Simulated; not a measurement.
InI (space group Cmcm)

```xyz
4
Lattice="2.3711 -6.2307 0.0000 2.3711 6.2307 0.0000 0.0000 0.0000 4.6867" Properties=species:S:1:pos:R:3 pbc="T T T"
In     2.3711     1.2188     3.5150
In     2.3711    -1.2188     1.1717
I      2.3711     4.4222     3.5150
I      2.3711    -4.4222     1.1717
```

The slice is a (110) plane (indices of the conventional cell) through the point (0.855, 0.145, 0.250) (fractional), spanned by u = [001] and v = [100] in vectors of this cell: u (4.69 Å) and v (6.67 Å, at 90° to u). It covers one period; positions are fractions (u, v).

The numbers are results of PBEsol (plane waves to 420 eV, PAW, scalar-relativistic), not measurements. k mesh 8×8×7. Near the nuclei the fields are pseudised (PAW); where an atom keeps semicore shells as valence, they peak there. InI was relaxed with its symmetry unable to fall. Spin-orbit coupling is left out, though I is heavy.

Predict the map of the electrostatic potential energy of an electron, from the cell's mean on the slice.


```
|xxxxxxxx  ++%%@@@@@@@@%%++  xxxxxx|
|xxxxxxxx  **%%@@@@@@@@%%**  xxxxxx|
|xxxxxx  ==%%@@@@@@@@@@@@%%==  xxxx|
|      ==##@@@@@@@@@@@@@@@@##==    |
|==++**##%%@@@@@@@@@@@@@@@@%%##**++|
|**####%%@@@@@@@@@@@@@@@@@@@@%%####|
|****####%%@@@@@@@@@@@@@@@@%%####**|
|--==++**##%%%%%%%%%%%%%%%%##**++==|
|  ..--++########****########++--..|
|    ::==**##**++++++++**##**==::  |
|    ..==****++==----==++****==..  |
|    ::++****++==::::==++****++::  |
|::--==**####**==----==**####**==--|
|++++**##%%%%##**++++**##%%%%##**++|
|######%%%%%%%%########%%%%%%%%####|
|%%%%%%@@@@@@%%%%%%%%%%%%@@@@@@%%%%|
|%%@@@@@@@@@@@@@@%%%%@@@@@@@@@@@@@@|
|%%%%%%@@@@@@@@@@@@@@@@@@@@@@@@%%%%|
|++++**%%%%@@@@@@@@@@@@@@@@%%%%**++|
|    ..++##%%@@@@@@@@@@@@%%##++..  |
|xxxxxx  ==##%%@@@@@@@@%%##==  xxxx|
|xxxxxxxx  **%%@@@@@@@@%%**  xxxxxx|
|xxxxxxxx  ++%%@@@@@@@@%%++  xxxxxx|
|xxxxxxxx  ==%%@@@@@@@@%%==  xxxxxx|
```
Scale: ten equal steps from -2.00 (start of ' ') to 6.06 (end of '@'), in the order ' .:-=+*#%@'. Values: electrostatic potential energy of an electron, from the cell's mean, in eV. The map has 17 points along u (two characters each, u = 0 at the left) and 24 along v (v = 0 in the bottom row). Points within 1 Å of a nucleus are blanked (x), as the pseudised field means little there. Values under -2 eV are set to -2. The zero, the cell's mean, hangs on the PAW cores.
